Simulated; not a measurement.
**Cr2O3: a scan of SCF settings**

We look at Cr2O3: the coordinates of a database entry, unrelaxed (space group R-3c), with 10 atoms per cell. Source: COD entry 9008095; it may be a high-temperature, high-pressure or metastable form.

```
Cr O
1.0
     2.47990    1.43177    4.52979
    -2.47990    1.43177    4.52979
     0.00000   -2.86354    4.52979
Cr O
4 6
Direct
  0.84800 0.84800 0.84800
  0.65200 0.65200 0.65200
  0.15200 0.15200 0.15200
  0.34800 0.34800 0.34800
  0.44300 0.75000 0.05700
  0.75000 0.05700 0.44300
  0.05700 0.44300 0.75000
  0.55700 0.25000 0.94300
  0.25000 0.94300 0.55700
  0.94300 0.55700 0.25000
```

Numbers behind element symbols give the atom's place in this list.

Level of theory: development build ahead of 0.2.0, DFT, r2SCAN, PAW, plane waves, scalar-relativistic.

```json
{
 "Plane-wave cutoff": "500 eV",
 "k-point mesh": "4×4×4 (Γ-centred)",
 "Occupations": "Fermi–Dirac smearing, 0.05 eV",
 "Spin": "off"
}
```

The starting density is a sum of atomic densities corrected by a trained network, so it is already close to self-consistency.

A semilocal functional without U tends to delocalise d and f electrons, and can give a metal where the real compound is an insulator. Spin is off, though the compound may be magnetic.

The run was started with:
```sh
dft run input.yaml --threads 2 --pin off --max-ram 5120MiB --backend cpu --events-out ev --progress --plain --runs-dir out
```

Machine: 2 threads of Arm Neoverse N1, on a shared host.

One run per row. The search for lower states is off throughout, and rows that name a mixer don't switch to direct minimisation unless they say so. “A, then B” is a new run with the settings A changed by B. Counts include iterations that the program adds to test a close or to solve more bands, and some failed runs stop two short of their limit.

```tsv
settings	iteration limit	outcome	wall time (s)	result against the default run
default SCF settings	default	converged in 8 iterations	18	reference
Broyden, β 0.9, history 8, no preconditioner	70	converged in 9 iterations	14	the same free energy
Anderson, β 0.2, history 2, no preconditioner	70	converged in 17 iterations	19	the same free energy
unknown mixer pulay2	default	input refused	0.03	YAML parse error: error: line 27 column 24: unknown variant `pulay2`, expected one of auto, anderson, broyden, msr1 [...]
iteration limit 5	5	not converged after 5 iterations	9.3	cut off early
iteration limit 5, then iteration limit raised to 200	200	converged in 8 iterations	15	the same free energy
k-point mesh 2x2x2	70	converged in 8 iterations	8.7	free energy shifted by +19.9 meV/atom, forces change by up to 0.071 eV/Å, pressure -15.6 GPa against -16.4
Broyden, β 0.5, history 16, no preconditioner	70	converged in 8 iterations	13	the same free energy
Broyden, β 0.3, history 2, no preconditioner	70	converged in 12 iterations	16	the same free energy
linear mixing, β 0.2, no preconditioner	70	converged in 45 iterations	38	the same free energy
linear mixing, β 0.05, no preconditioner	70	not converged after 70 iterations	56	slow
linear mixing, β 0.05, no preconditioner, then β raised to 0.5	70	not converged after 70 iterations	280	cycles
linear mixing, β 0.05, no preconditioner, then Kerker preconditioner added	70	not converged after 70 iterations	56	slow
linear mixing, β 0.05, no preconditioner, then a switch to direct minimisation allowed after 20 iterations, with a limit of 70	70	converged in 25 iterations	58	the same free energy
linear mixing, β 0.05, no preconditioner, then mixing history raised to 8	70	converged in 16 iterations	19	the same free energy
```

With the default settings (MSR1 mixing, preconditioner LDOS) the run converges, with no gap on the k-mesh. At the default threshold and band count the same state takes 8 iterations at best (“default SCF settings”) and 45 at worst (“linear mixing, β 0.2, no preconditioner”). 5 of 15 runs gave no result.
